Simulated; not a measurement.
Bi:
```
Bi
1.0
    2.26205     1.30600     4.04879
   -2.26205     1.30600     4.04879
    0.00000    -2.61199     4.04879
Bi
2
Direct
  0.23290   0.23290   0.23290
  0.76710   0.76710   0.76710
```

Relaxed with r²SCAN+D4. Special points in fractions of this cell's reciprocal vectors: Γ (0.000, 0.000, 0.000); T (0.500, 0.500, 0.500); H2 (0.764, 0.236, 0.500); H0 (0.500, -0.236, 0.236); L (0.500, 0.000, 0.000); S0 (0.368, -0.368, 0.000); S2 (0.632, 0.000, 0.368); F (0.500, 0.000, 0.500).

Q: List the band energies nearest the Fermi level at these points for r²SCAN+D4 (plane waves, PAW).

A: In eV from the Fermi level; about four levels below and three above (degenerate sets whole), none deeper than 8.9 eV; points with the same levels are listed once.

```
k                     below           above
--  -----------------------  --------------
Γ   -7.75 -1.78 -1.31 -1.31  2.44 2.95 2.95
T         -0.78 -0.72 -0.72  0.82 0.82 0.90
H2        -4.26 -4.13 -0.69  0.91 5.17 5.19
L   -1.70 -1.43 -0.36 -0.14  0.56 1.17 7.70
S0        -4.52 -2.65 -2.63  2.93 3.10 5.17
F         -4.83 -3.23 -3.01  2.53 4.96 5.69
```

Space group R-3m (A7 (α-As type)). The r²SCAN+D4 relaxation kept the symmetry of its start. The pairwise dispersion correction was not fitted to metals. The Fermi level of a semimetal is unsure by some 0.05 eV on such meshes. Scalar-relativistic: spin–orbit coupling is off unless named, which matters more the heavier the elements.

Potentials: the earlier of the program's two PAW sets. The files were generated under PBE; for other functionals the program regenerates the frozen cores, and for LDA and PBEsol the local potential too.
